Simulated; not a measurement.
Input:

ZnS:
```cif
data_S3Zn3
_chemical_formula_sum 'Zn3 S3'
_space_group_name_H-M_alt 'P 1'
_space_group_IT_number 1
_cell_length_a 9.55300
_cell_length_b 9.55300
_cell_length_c 9.55300
_cell_angle_alpha 22.845
_cell_angle_beta 22.845
_cell_angle_gamma 22.845
loop_
_space_group_symop_operation_xyz
  'x, y, z'
loop_
_atom_site_label
_atom_site_type_symbol
_atom_site_fract_x
_atom_site_fract_y
_atom_site_fract_z
_atom_site_occupancy
Zn1 Zn 0.00001 0.00001 0.00001 1
Zn2 Zn 0.77770 0.77770 0.77770 1
Zn3 Zn 0.55543 0.55543 0.55543 1
S1 S 0.91674 0.91674 0.91674 1
S2 S 0.47217 0.47217 0.47217 1
S3 S 0.69460 0.69460 0.69460 1
```

This is the PBEsol-relaxed structure.

Q: All from the unnamed program at the PBEsol level (PAW), unless another level is named. Give the HSE06 gap on the PBEsol cell.

A: 3.51 eV.

Q: Next, the valence-band maximum?

A: at Γ.

Q: Next, the weight of the conduction-edge state by species (Voronoi cells)?

A: Zn 57 %, S 43 %.

Space group R3m. The workflow started from a Materials Project entry (that database holds measured and hypothetical structures alike); the Crystallography Open Database files this formula in space group No. 160, but the cells were not matched. It is not the phase usual at ambient conditions (space group No. 186, 216). The cell was relaxed with PBEsol under the symmetry of its start; whether a distortion lowers the energy is not shown.

Potentials: the later of the program's two PAW sets.
